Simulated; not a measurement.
**TlZnSClO4 — ⁶⁷Zn nuclear quadrupole resonance**

Cell: a structure deposited in the COD whose atoms were relaxed with PBE, the cell held.

```cif
data_TlZnSClO4
_symmetry_space_group_name_H-M 'P2_1/c'
_symmetry_Int_Tables_number 14
_cell_length_a 7.2780
_cell_length_b 9.5510
_cell_length_c 8.0920
_cell_angle_alpha 90.000
_cell_angle_beta 93.970
_cell_angle_gamma 90.000
loop_
_atom_site_label
_atom_site_type_symbol
_atom_site_symmetry_multiplicity
_atom_site_Wyckoff_symbol
_atom_site_fract_x
_atom_site_fract_y
_atom_site_fract_z
Zn Zn 4 e 0.9008 0.2009 0.4660
Tl Tl 4 e 0.3714 0.0913 0.2144
S S 4 e 0.1115 0.4376 0.2729
Cl Cl 4 e 0.6190 0.1811 0.5464
O17 O 4 e 0.9586 0.3836 0.3711
O21 O 4 e 0.1158 0.3575 0.1118
O25 O 4 e 0.0603 0.5876 0.2366
O29 O 4 e 0.2928 0.4250 0.3625
```

One atom of each set is listed.

Computed with an electronic-structure code: DFT, r2SCAN, plane waves and PAW, scalar-relativistic, 500 eV cutoff, Γ-centred 3×2×3 k-points, Fermi–Dirac smearing 0.02 eV.

⁶⁷Zn: I = 5/2, Q = 122.0 mb (year-2017 value). Static lattice, zero field.

**Question.** Predict the zero-field ⁶⁷Zn lines of each site.

**Answer.** For I = 5/2 and η = 0 the lines are 3|C_Q|/20 and twice that; η pulls their ratio below 2. At large η the states mix, and weaker lines appear at sums of the main ones; lines under 5 % of the strongest are left out.

```csv
site,atoms,V_zz (10²¹ V/m²),C_Q (MHz),η,line frequencies (MHz)
Zn,4,-2.98,-8.79,0.93,"2.22, 2.35, 4.57"
```

The largest force is 0.8 eV/Å, so the atoms aren't at the calculated equilibrium and relaxing them would move these values. With these PAW files V_zz is typically within 2 to 3 % of all-electron values, but misses above 10 % occur on Zn.

The run behind this (32 atoms in its input) took 3.3 min (wall time) on one thread of Arm Neoverse V2. The command was `dft run input.yaml --threads 1 --pin off --max-ram 3072MiB --backend cpu --events-out ev --progress --plain --runs-dir out`. The host was shared with other jobs. The program was a development build.
